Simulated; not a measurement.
BP (zinc blende, space group No. 216) at seven volumes, DFT-PBE with PAW potentials, scaled uniformly. One row is withheld.

| V (Å³/atom) | P (GPa) | gap on the k-mesh (eV) |
|---|---|---|
| 10.705 | 18.24 | 1.12 |
| 11.058 | 11.25 | 1.17 |
| 11.410 | 5.21 | 1.21 |
| 11.763 | -0.01 | 1.25 |
| 12.116 | ? | ? |
| 12.469 | -8.45 | 1.33 |
| 12.822 | -11.83 | 1.36 |

Problem. Fit the shown pressures and predict the withheld one.

Solution. P = (3/2)B₀(x^(7/2) − x^(5/2))[1 + (3/4)(B′ − 4)(x − 1)] with x = (V₀/V)^(2/3). Least squares on the six rows gives V₀ = 11.762 Å³/atom, B₀ = 162 GPa, B′ = 3.82. At V = 12.116, x = 0.9804 and P = -4.54 GPa. The run itself gave -4.53 GPa.

Problem. Do the same for the gap.

Solution. A parabola in y = ln(V/V₀) gives E_g = 1.25 + (1.3)y + (-1)y² eV; at y = 0.0297 that is 1.29 eV. The run gave 1.29 eV.

Space group F-43m (zinc blende). The PBE relaxation kept the symmetry of its start.

Potentials: the later of the program's two PAW sets.
